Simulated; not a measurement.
Cu$_{2}$SiSe$_{3}$ in space group Cc (No. 9; Pearson symbol mS24), PBE (plane waves, PAW), all energies at zero smearing, with the estimated change up to a 700 eV cutoff added, with one set of potentials and settings (totals compare only within such a set). Cell of 12 atoms (2 Si, 4 Cu, 6 Se): -60590.283 eV.

| element | reference phase | E (eV/atom) |
|---|---|---|
| Si | Fd-3m, 2 atoms in the cell | -635.8114 |
| Cu | Fm-3m, 1 atoms in the cell | -6625.1847 |
| Se | P3_121, 3 atoms in the cell | -5469.0896 |

Formation energy per atom, worked out: (-60590.283 − 2×(-635.8114) − 4×(-6625.1847) − 6×(-5469.0896))/12 = -0.282 eV/atom (-27 kJ per mol of atoms), at 0 K, without zero-point energy or fitted corrections.

The workflow started from a Materials Project entry (that database holds measured and hypothetical structures alike); the Crystallography Open Database copy checked does not list it. With Si and Cu taken as one species the cell has the higher symmetry F-43m, so it may be an ordered model of a mixed-site phase. Whether it is the stable phase at ambient conditions was not checked. Symmetry was held in the PBE relaxation; its stability against distortions is not shown here. The run is not spin-polarised. The references are the lowest solids computed at this level, not always the standard phases.

Potentials: the earlier of the program's two PAW sets.
